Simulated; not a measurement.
**Migration: Ni started in the widest void in zincblende InP, 65 atoms, charge 0**

Computed with DFT, PBEsol, PAW, plane waves.

Command:

```sh
dft run in.yaml --threads 4 --pin off --max-ram 42750MiB --runs-dir r --events-out ev --progress --plain --backend cuda --devices 0, --max-vram 37GiB
```

The input less its lattice and atoms:

```yaml
crystal:
  symmetry: { detect: false }
kpoints:
  mp_grid: { grid: [1, 1, 1], shift: [0.25, 0.25, 0.25] }
hamiltonian:
  xc: pbesol
scf:
  occupations: { method: fermi_dirac, width: 0.01 }
neb:
  images: 5
  f_tol: 0.06
  max_iterations: 90
  relax_end_points: true
```

First end, relaxed:

```
In P Ni
1.0
    11.75602    0.00000    0.00000
     0.00000   11.75602    0.00000
     0.00000    0.00000   11.75602
In P Ni
32 32 1
Cartesian
  0.0076 0.0034 0.0049
  11.7413 0.0035 5.8666
  11.7502 5.8877 11.7479
  11.7110 5.9026 5.8604
  5.8692 0.0035 11.7388
  5.8848 0.0077 5.8821
  5.8631 5.9025 11.7085
  5.8538 6.0064 5.8515
  2.9130 2.9513 11.7162
  2.8089 2.9666 5.8546
  2.9348 8.8230 11.7500
  2.9111 8.8560 5.8613
  8.8135 2.9454 11.7387
  8.8055 2.9288 5.8841
  8.8122 8.8106 0.0048
  8.8124 8.8306 5.8676
  2.9608 0.0742 2.9585
  2.9434 0.0016 8.8122
  2.9395 5.8780 2.9371
  2.9496 5.8658 8.7467
  8.8147 0.0014 2.9405
  8.8355 11.7368 8.8331
  8.7489 5.8653 2.9478
  8.8143 5.8729 8.8120
  11.7183 2.9513 2.9100
  11.7417 2.9454 8.8106
  11.7527 8.8228 2.9320
  0.0072 8.8109 8.8095
  5.8574 2.9661 2.8070
  5.8866 2.9289 8.8026
  5.8639 8.8562 2.9082
  5.8704 8.8303 8.8096
  1.4652 1.4946 1.4627
  1.4488 1.4594 7.3499
  1.4651 7.3501 1.4622
  1.4597 7.3473 7.3106
  7.3529 1.4596 1.4460
  7.3684 1.4410 7.3658
  7.3133 7.3472 1.4574
  7.3539 7.3637 7.3508
  4.3740 4.4415 1.4025
  4.4476 4.3681 7.2814
  4.3849 10.3219 1.4581
  4.4011 10.2914 7.3345
  10.2504 4.4263 1.4566
  10.2748 4.4091 7.3354
  10.2795 10.2897 1.4612
  10.2906 10.2778 7.3406
  4.4543 1.5434 4.4510
  4.4016 1.4765 10.2733
  4.3716 7.4086 4.3685
  4.3822 7.3522 10.2433
  10.2758 1.4764 4.3987
  10.2917 1.4689 10.2887
  10.2460 7.3523 4.3796
  10.2774 7.3504 10.2749
  1.4044 4.4415 4.3710
  1.4592 4.4262 10.2483
  1.4605 10.3216 4.3825
  1.4640 10.2897 10.2767
  7.2830 4.3672 4.4455
  7.3377 4.4089 10.2723
  7.3370 10.2915 4.3985
  7.3431 10.2775 10.2883
  5.3545 3.4616 5.3559
```

The last end differs by the jump below and was relaxed too.

Atom 65 (Ni) jumps. The converged band:

```csv
image,path length (Å),energy (eV),x of the mover (Å),y (Å),z (Å)
0,0.00,0.000,5.354,3.462,5.356
1,0.67,0.204,5.790,3.409,5.787
2,1.35,0.202,6.230,3.291,6.227
3,2.01,0.204,6.330,3.727,6.327
4,2.68,0.434,6.508,4.158,6.505
5,3.34,0.640,6.726,4.621,6.723
6,3.74,0.599,6.837,4.925,6.835
```

Highest image (5):

```xyz
65
Lattice="11.7560 0.0000 0.0000 0.0000 11.7560 0.0000 0.0000 0.0000 11.7560" Properties=species:S:1:pos:R:3 pbc="T T T"
In    0.0043   11.7479    0.0018
In   11.6865    0.0688    5.8701
In   11.6916    5.8893   11.6891
In    0.0288    5.8823    5.8785
In    5.8726    0.0688   11.6840
In    5.8782   11.7384    5.8757
In    5.8810    5.8823    0.0263
In    5.5417    6.3203    5.5392
In    2.9418    2.9523   11.7450
In    2.9973    2.9536    5.9023
In    2.9331    8.8215   11.7330
In    2.8175    8.9370    5.8982
In    8.8430    2.9148    0.0450
In    8.7800    2.9578    5.9577
In    8.8050    8.7893   11.7541
In    8.7977    8.7614    5.9138
In    2.9338    0.0276    2.9313
In    2.9451   11.7467    8.7989
In    2.8330    5.8335    2.8305
In    3.0282    5.8455    8.8009
In    8.8014   11.7467    2.9426
In    8.8536   11.6926    8.8511
In    8.8034    5.8455    3.0257
In    8.7638    5.7656    8.7612
In   11.7475    2.9523    2.9393
In    0.0475    2.9148    8.8404
In   11.7355    8.8215    2.9306
In    0.0006    8.7893    8.8025
In    5.9049    2.9536    2.9948
In    5.9602    2.9578    8.7775
In    5.9008    8.9370    2.8150
In    5.9163    8.7614    8.7952
P     1.4613    1.4835    1.4588
P     1.4832    1.4664    7.3259
P     1.4010    7.3607    1.3985
P     1.5064    7.3244    7.3571
P     7.3285    1.4664    1.4807
P     7.3789    1.3791    7.3764
P     7.3596    7.3244    1.5039
P     7.2611    7.2112    7.2586
P     4.4195    4.3907    1.4800
P     4.5346    4.5022    7.2250
P     4.3833   10.3674    1.3844
P     4.4222   10.2583    7.3477
P    10.2795    4.4310    1.4835
P    10.3520    4.3797    7.3543
P    10.2663   10.2812    1.4559
P    10.2942   10.2624    7.3278
P     4.4162    1.4573    4.4137
P     4.4007    1.5313   10.2083
P     4.1159    7.6332    4.1134
P     4.4275    7.3437   10.2977
P    10.2108    1.5313    4.3982
P    10.2943    1.4611   10.2917
P    10.3002    7.3437    4.4250
P    10.2063    7.3273   10.2038
P     1.4825    4.3907    4.4170
P     1.4861    4.4310   10.2770
P     1.3869   10.3674    4.3808
P     1.4584   10.2812   10.2637
P     7.2275    4.5022    4.5321
P     7.3568    4.3797   10.3495
P     7.3502   10.2583    4.4196
P     7.3303   10.2624   10.2917
Ni    6.7259    4.6208    6.7234
```

**Question.** What are the barriers forward and back?

**Answer.** 0.640 eV forward and 0.040 eV back, at the single k point (¼, ¼, ¼) without its symmetry partners. The two differ because the ends are different sites or relaxed into different distortions; from the lower end the barrier is the larger one. The one k point singles out an axis, so the ends can be distorted along it and jumps that symmetry makes equal can differ. The highest image climbed; that it is a first-order saddle isn't proved.

Time: 77 s of wall time on one NVIDIA H100 with 4 processor threads, on a host shared with other runs; peak host memory 2.6 GiB.
